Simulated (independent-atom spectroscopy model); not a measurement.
# X-ray reflectivity of GaAs / Al₂O₃

Calculated: specular X-ray reflectivity by Parratt recursion with Névot-Croce roughness and Henke factors; no beam divergence or background; θ is the grazing angle of incidence, not 2θ. Photon energy 8047.8 eV; layers from the top.

```tsv
layer	density (g/cm³)	thickness (nm)	roughness of its top (nm)
GaAs	5.11	13.5	0.86
Al₂O₃	3.95	substrate	0.58
```

```
θ (°)  log₁₀ R
  0.1    -0.01
 0.15    -0.02
  0.2    -0.02
 0.25    -0.04
  0.3    -0.33
 0.35    -0.87
  0.4    -1.43
 0.45    -1.87
  0.5    -2.05
 0.55    -2.17
  0.6    -2.37
 0.65    -2.65
  0.7    -2.96
 0.75    -3.15
  0.8    -3.21
 0.85    -3.28
  0.9    -3.43
 0.95    -3.67
    1    -3.96
 1.05    -4.16
  1.1    -4.19
 1.15    -4.22
  1.2    -4.33
 1.25    -4.55
  1.3    -4.87
 1.35    -5.15
  1.4    -5.19
 1.45    -5.15
  1.5    -5.20
 1.55    -5.39
  1.6    -5.72
 1.65    -6.16
  1.7    -6.30
 1.75    -6.15
  1.8    -6.11
 1.85    -6.24
  1.9    -6.55
 1.95    -7.10
    2    -7.68
 2.05    -7.31
  2.1    -7.10
 2.15    -7.13
  2.2    -7.36
 2.25    -7.85
```

The reflectivity stays below one half from 0.3° on. Away from its ends the grid shows 3 minima deeper than 0.02 in log₁₀ R, and log₁₀ R is -7.9 at 2.25°.
